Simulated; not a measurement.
Input and command of a calculation (plane waves; scalar-relativistic PAW potentials unless the input names others):

```yaml
crystal:
  lattice:
    - [3.9136409357, 0.0, 0.0]
    - [0.0, 3.9136409357, 0.0]
    - [0.0, 0.0, 3.9136409357]
  atoms:
    - { symbol: Rh, position: [0.5, 0.5, 0.5] }
    - { symbol: Pt, position: [0.5, 0.0, 0.0] }
    - { symbol: Pt, position: [0.0, 0.5, 0.0] }
    - { symbol: Pt, position: [0.0, 0.0, 0.5] }
basis:
  ecutwfc: 420
kpoints:
  mp_grid: { grid: [12, 12, 12] }
hamiltonian:
  xc: pbesol
scf:
  max_iter: 50
output:
  forces: true
  eigenvalues: true
  stress: true
```

```bash
dft run input.yaml --threads 1 --pin off --max-ram 3072MiB --backend cpu --events-out ev --progress --plain --runs-dir out
```

Question: What will the program do with this input?

Answer: The program refuses it, because of no occupation method (scf.occupations: {"method": "fermi_dirac", "width": 0.15} → not typed). With the sound run's settings it is accepted.

Abridged log:
```
Error: YAML parse error: `scf.occupations.method` is required: fixed only where the cell keeps a band gap throughout the run, explicit beside scf.occupations.values (under evaluate: without them), else a smearing such as fermi_dirac (scf.occupations.width is optional; its entry in the input reference gives the default)
```